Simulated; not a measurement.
## Data sheet: BP (DFT)

BP:
```yaml
crystal:
  lattice:
    - [6.21054, 0.00000, 0.00000]
    - [0.00000, 3.19282, 0.00000]
    - [0.00000, 0.00000, 5.32554]
  atoms:
    - { symbol: B, position: [0.16200, 0.25000, 0.39839] }
    - { symbol: B, position: [0.33800, 0.75000, 0.89839] }
    - { symbol: B, position: [0.83800, 0.75000, 0.60161] }
    - { symbol: B, position: [0.66200, 0.25000, 0.10161] }
    - { symbol: P, position: [0.83857, 0.25000, 0.39305] }
    - { symbol: P, position: [0.66143, 0.75000, 0.89305] }
    - { symbol: P, position: [0.16143, 0.75000, 0.60695] }
    - { symbol: P, position: [0.33857, 0.25000, 0.10695] }
```

Space group Pnma (No. 62); conventional cell a = 6.211 Å, b = 3.193 Å, c = 5.326 Å, α = 90.00°, β = 90.00°, γ = 90.00°.

Method: LDA in a plane-wave PAW code. Structure relaxed to zero pressure with the same functional. Other levels are named where they apply.

### Cell and energy

- Volume per atom: 13.20 Å³
- Density: 2.63 g/cm³
- Formation energy from the elements (no fitted shifts): -0.15 eV/atom

### Electronic structure

Band gap: 0.61 eV (indirect)
Valence-band maximum: at Γ
Conduction-band minimum: at U (k = 0.500, 0.000, 0.500 in fractions of the reciprocal vectors)
Smallest direct gap on the standard path: 1.05 eV
Hole effective mass: 0.21, 0.52, 0.88 mₑ (principal values)

### Mechanics

- Bulk modulus (Birch–Murnaghan fit): 134 GPa
- Pressure derivative B′: 2.4
- Elastic constants (relaxed ions, GPa): C11 = 183, C22 = 320, C33 = 274, C12 = 64.1, C13 = 139, C23 = 40.8, C44 = 106, C55 = 113, C66 = 68.3
- Mechanical stability: stable (all eigenvalues of C positive)
- Hill bulk and shear moduli: 139 and 84.8 GPa
- Young's modulus: 211 GPa
- Poisson's ratio: 0.25
- Debye temperature from the elastic constants: 794 K

### Dielectric response

- Electronic dielectric constant ε∞ (DFPT): 8.90 (xx), 8.84 (yy), 7.98 (zz)
- Static dielectric constant ε0 (ions relaxed, cell fixed): 9.14 (xx), 8.97 (yy), 8.14 (zz)
- Born charges (a third of the trace): B -0.49, P +0.49 e

### Phonons

- Highest zone-centre frequency (without LO–TO term): 928 cm⁻¹
- Zone-centre stability: no imaginary mode at Γ
- Dynamical stability on the path: stable (no imaginary branch)
- Zero-point energy: 98.1 meV/atom
- Vibrational entropy at 300 K: 11.2 J/(K·mol of atoms)

The start of the workflow was typed in or built on a structure type; neither database checked (COD, Materials Project) lists it. It is not the phase usual at ambient conditions (space group No. 216). Symmetry was held in the LDA relaxation. The volume moved by 22 % from the start of the relaxation. The references are the lowest solids computed at this level, not always the standard phases.

Potentials: the earlier of the program's two PAW sets. The files were generated under PBE; for other functionals the program regenerates the frozen cores, and for LDA and PBEsol the local potential too.
